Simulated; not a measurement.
Simulated powder pattern, neutron, λ = 1.5401 Å (kinematic, ideal powder, no thermal factors, coherent scattering alone; the 30 strongest lines at most, above 1 %, up to 2θ = 90°):

```csv
2θ (°),d (Å),I/Imax (%)
23.74,3.743,8.3
33.39,2.681,51
33.83,2.647,65
37.57,2.392,39
37.96,2.368,21
48.26,1.883,23
48.59,1.872,15
54.77,1.674,20
57.40,1.603,5.8
59.39,1.554,28
60.24,1.535,100
62.99,1.474,6.4
63.26,1.468,1.9
64.88,1.436,2.8
70.13,1.340,39
70.90,1.328,70
72.69,1.299,15
73.70,1.284,16
76.21,1.248,33
80.18,1.196,15
85.07,1.139,22
88.23,1.106,15
```

The pattern belongs to a structure relaxed with plane-wave PAW PBEsol.

Task: Which of these materials gives this?
A. AlN, P4_2/mnm (Al on 4g, N on 4f)
B. AlSi3C3N, P3m1 (Pearson symbol hP8)
C. MoN, P6_3mc (Mo on 6c, Mo on 2a, N on 6c, N on 2b)
D. MoN2, R3m (Mo on 3a, N on 3a, N on 3a)

Result: A, AlN, P4_2/mnm (Al on 4g, N on 4f)

Task: Give the lattice parameters.

Result: a = 5.294 Å, c = 3.109 Å.

The start of the workflow was typed in or built on a structure type; neither database checked (COD, Materials Project) lists it. It is not the phase usual at ambient conditions (space group No. 186, 216). The cell was relaxed with PBEsol under the symmetry of its start; its stability against distortions is not shown here.

Potentials: the earlier of the program's two PAW sets. The files were generated under PBE; for other functionals the program regenerates the frozen cores, and for LDA and PBEsol the local potential too.
